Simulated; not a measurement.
The relaxed structure here is a generated cell of TaSi2: the first start was made by placing the elements on the sites of a structure type, and the end was not matched to a known phase here, so it may be hypothetical. Known forms of TaSi2 include space group No. 181.

One stationary structure of TaSi2. All values below come from r2SCAN (plane waves to 500 eV, PAW, scalar-relativistic).

```
CELL_PARAMETERS angstrom
      6.33434     0.00000     0.00000
      0.00000     4.84757     0.00000
     -1.01429     0.00000     6.16410
ATOMIC_POSITIONS crystal
  Ta 0.09728 0.62010 0.05273
  Ta 0.09728 0.37990 0.55273
  Ta 0.45134 0.86940 0.45163
  Ta 0.45134 0.13060 0.95163
  Si 0.66429 0.30095 0.63500
  Si 0.40526 0.63404 0.80153
  Si 0.83761 0.23994 0.16522
  Si 0.04477 0.88752 0.39424
  Si 0.40526 0.36596 0.30153
  Si 0.66429 0.69905 0.13500
  Si 0.04477 0.11248 0.89424
  Si 0.83761 0.76006 0.66522
```

Problem. Determine the symmetry and give the standard cell with its independent sites.

Solution. Space group Pc (No. 7); a = 6.334 Å, b = 4.848 Å, c = 6.247 Å, α = γ = 90.00°, β = 99.34°

```csv
atom,site,symmetry,x,y,z
Ta,2a,1,0.0973,0.6201,0.0527
Ta,2a,1,0.4513,0.1306,0.9516
Si,2a,1,0.6643,0.6990,0.1350
Si,2a,1,0.4053,0.3660,0.3015
Si,2a,1,0.8376,0.2399,0.1652
Si,2a,1,0.0448,0.1125,0.8942
```

Problem. Give the shortest distances between elements (the closest pairs, up to four, under 3.6 Å).

Solution. Si–Si 2.39 Å; Si–Ta 2.52 Å; Ta–Ta 3.30 Å.

```json
{
 "volume_per_atom": "15.77 Å³",
 "density": "8.32 g/cm³",
 "band_gap": "zero (metallic)",
 "Density of states at the Fermi level": "about 0.21 states/eV/atom (0.05 eV Fermi–Dirac broadening, 6×8×6 k-mesh)"
}
```

No spin polarisation in the result.
